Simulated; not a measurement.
## Stress against strain in Ta

```xyz
1
Lattice="-1.6513 1.6513 1.6513 1.6513 -1.6513 1.6513 1.6513 1.6513 -1.6513" Properties=species:S:1:pos:R:3 pbc="T T T"
Ta    0.0000    0.0000    0.0000
```

The cell comes from COD entry 1541266, which wasn't checked; take it as a given geometry.

No spin–orbit coupling, which matters for the heavy atoms here.

Computed with an electronic-structure code, DFT, PBEsol, all-electron LAPW, scalar-relativistic.

The runs use a Γ-centred 17×17×17 k mesh, Fermi–Dirac smearing of 0.08 eV, basis error target 0.5 meV/atom, no spin polarisation.

The strain is applied along the Cartesian axes of the cell as listed (γ is the engineering shear, twice εxy = εyz = εzx). Fractional coordinates are held (clamped ions).

σ is the change of stress from the unstrained cell, whose pressure is -3.87 GPa (positive in compression); in σ tension is positive, so slopes are stress–strain coefficients at that pressure. In a metal the k mesh adds noise.

Only quantities that a quadratic follows smoothly over the whole series are listed; rougher ones are left out.

```
      γ  σxy (GPa)
-0.0300      -2.00
-0.0200      -1.40
-0.0100      -0.73
 0.0000       0.00
 0.0100       0.76
 0.0300       2.22
```

Q: Fit the series and read off the stiffness at zero strain.

A: Least-squares fits y = p0 + p1 x + p2 x² to the rows give σxy (GPa): p1 = 71, p2 = 120. So C44 (clamped ions) = 71 GPa.

Q: One run, at γ = 0.0200, is withheld. Predict its row.

A: The fits give 1.47; the run gave 1.51.

Run times: 7 timed runs behind this took 21 to 83 s of wall time each (median 74 s), on one thread of Arm Neoverse V1 or Intel Xeon Platinum 8488C (Sapphire Rapids). Launch command: `dft run input.yaml --threads 1 --pin off --max-ram 3072MiB --backend cpu --events-out ev --progress --plain --runs-dir out`. The hosts were shared, and the program was a development build.
